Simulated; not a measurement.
Al$_{5}$W (space group P6_322)

```yaml
crystal:
  lattice:
    - [4.83998, 0.00000, 0.00000]
    - [-2.41999, 4.19154, 0.00000]
    - [0.00000, 0.00000, 8.75417]
  atoms:
    - { symbol: Al, position: [0.00000, 0.00000, 0.75000] }
    - { symbol: Al, position: [0.00000, 0.00000, 0.25000] }
    - { symbol: Al, position: [0.33333, 0.66667, 0.75000] }
    - { symbol: Al, position: [0.66667, 0.33333, 0.25000] }
    - { symbol: Al, position: [0.33825, 0.33825, 0.00000] }
    - { symbol: Al, position: [0.00000, 0.33825, 0.50000] }
    - { symbol: Al, position: [0.66175, 0.00000, 0.00000] }
    - { symbol: Al, position: [0.66175, 0.66175, 0.50000] }
    - { symbol: Al, position: [0.00000, 0.66175, 0.00000] }
    - { symbol: Al, position: [0.33825, 0.00000, 0.50000] }
    - { symbol: W, position: [0.33333, 0.66667, 0.25000] }
    - { symbol: W, position: [0.66667, 0.33333, 0.75000] }
```

The slice is a (0001) plane (indices of the conventional cell) through the point (0.338, 0.000, 0.500) (fractional), spanned by u = [110] and v = [1 -1 0] in vectors of this cell: u (4.84 Å) and v (8.38 Å, at 90° to u). It covers one period; positions are fractions (u, v).

All values below come from LDA (plane waves to 420 eV, PAW, scalar-relativistic). k mesh 9×9×5. Inside the PAW spheres the values are not all-electron values, and peaks at nuclei hang on which shells count as valence. Al5W is run without spin polarisation. Al5W was relaxed with its symmetry unable to fall. Spin-orbit coupling is left out, though W is heavy. This structure of Al5W comes from the Materials Project and wasn't matched to a measured cell, so whether it has been observed is unchecked.

Predict the map of the electrostatic potential energy of an electron, from the cell's mean on the slice.


```
|xxxxxx338877332244777733xxxx|
|xxxxxx5555xxxxxxxx006666xxxx|
|1133667722xxxxxxxxxx44887733|
|7777887700xxxxxxxxxx33999988|
|2244667711xxxxxxxxxx44888855|
|xxxx006655xxxxxxxxxx666600xx|
|xxxxxx338866220022667733xxxx|
|xxxxxx118899776677888800xxxx|
|xxxxxx228877331133667722xxxx|
|xxxxxx5566xxxxxxxxxx5555xxxx|
|0022667722xxxxxxxxxx33886622|
|6677887700xxxxxxxxxx11889977|
|2244777733xxxxxxxxxx33887733|
|xxxx006666xxxxxxxxxx5555xxxx|
|xxxxxx448877331133667722xxxx|
|xxxxxx339999887777887700xxxx|
|xxxxxx448888552244667711xxxx|
|xxxxxx666600xxxxxx006655xxxx|
|0022667733xxxxxxxxxx33886622|
|6677888800xxxxxxxxxx11889977|
|1133667722xxxxxxxxxx22887733|
|xxxxxx5555xxxxxxxxxx5566xxxx|
|xxxxxx338866220022667722xxxx|
|xxxxxx118899776677887700xxxx|
```
Scale: ten equal steps from -1.00 (start of '0') to 7.33 (end of '9'), in the order '0123456789'. Values: electrostatic potential energy of an electron, from the cell's mean, in eV. The map has 14 points along u (two characters each, u = 0 at the left) and 24 along v (v = 0 in the bottom row). Points within 1 Å of a nucleus are blanked (x), as the pseudised field means little there. Values under -1 eV are set to -1. The zero, the cell's mean, hangs on the PAW cores.
